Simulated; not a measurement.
HfO₂:
```cif
data_Hf4O8
_chemical_formula_sum 'Hf4 O8'
_space_group_name_H-M_alt 'P21/c'
_space_group_IT_number 14
_space_group_name_Hall '-P 2ybc'
_cell_length_a 5.09648
_cell_length_b 5.17804
_cell_length_c 5.27091
_cell_angle_alpha 90.000
_cell_angle_beta 99.618
_cell_angle_gamma 90.000
loop_
_atom_site_label
_atom_site_type_symbol
_atom_site_symmetry_multiplicity
_atom_site_Wyckoff_symbol
_atom_site_fract_x
_atom_site_fract_y
_atom_site_fract_z
_atom_site_occupancy
Hf1 Hf 4 e 0.27715 0.04296 0.20818 1
O1 O 4 e 0.55286 0.25819 0.01998 1
O2 O 4 e 0.07128 0.33744 0.34077 1
```

This is the PBEsol-relaxed structure.

Q: All from PBEsol in a plane-wave PAW code, unless another level is named. Estimate the band gap.

A: 3.97 eV (indirect).

Q: And the formation energy from the elements (no fitted shifts)?

A: -3.52 eV/atom.

Q: What about the smallest direct gap on the standard path?

A: 4.07 eV.

Q: Predict the valence-band maximum.

A: at Γ.

Space group P2_1/c. Symmetry was held in the PBEsol relaxation. The run is not spin-polarised. The references are the lowest solids computed at this level, not always the standard phases (solids in place of the gases). Spin–orbit coupling is left out wherever it is not named.

Potentials: the earlier of the program's two PAW sets. The files were generated under PBE; for other functionals the program regenerates the frozen cores, and for LDA and PBEsol the local potential too.
